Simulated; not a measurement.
# Profile along the Li–Hg line in LiHg (CsCl type)

LiHg (CsCl type), conventional cell a = b = c = 3.342 Å, α = β = γ = 90.00°. The calculation uses the primitive cell of 2 atoms, to which meshes and values per cell refer.

Fields along a shortest Li–Hg line of a {110} plane (2.89 Å), from Li to Hg, interpolated on the slice's grid (step about 0.2 Å). Computed with PBE (plane waves to 420 eV, PAW, scalar-relativistic). k mesh 14×14×14. These are valence fields of a PAW run, semicore shells included where kept as valence: close to a nucleus they are smooth pseudo fields. LiHg was relaxed with its symmetry unable to fall. Spin-orbit coupling is left out, though Hg is heavy.

| distance from Li (Å) | valence electron density (e/Å³) | electron localisation function |
|---|---|---|
| 0.00 | 9.47 | x |
| 0.14 | 7.97 | x |
| 0.29 | 4.84 | x |
| 0.43 | 1.91 | x |
| 0.58 | 0.40 | 0.26 |
| 0.72 | 0.10 | 0.03 |
| 0.87 | 0.07 | 0.02 |
| 1.01 | 0.07 | 0.09 |
| 1.16 | 0.09 | 0.22 |
| 1.30 | 0.12 | 0.30 |
| 1.45 | 0.16 | 0.33 |
| 1.59 | 0.25 | 0.32 |
| 1.73 | 0.41 | 0.32 |
| 1.88 | 0.74 | 0.36 |
| 2.02 | 1.60 | 0.42 |
| 2.17 | 3.49 | 0.47 |
| 2.31 | 6.29 | 0.51 |
| 2.46 | 9.71 | x |
| 2.60 | 13.36 | x |
| 2.75 | 16.32 | x |
| 2.89 | 16.97 | x |

x: too close to a nucleus for the ELF to mean much.

Density on the Li–Hg line (2.89 Å) at its density minimum, 0.9 Å from Li: 0.07 e/Å³. ELF at that point: 0.0.
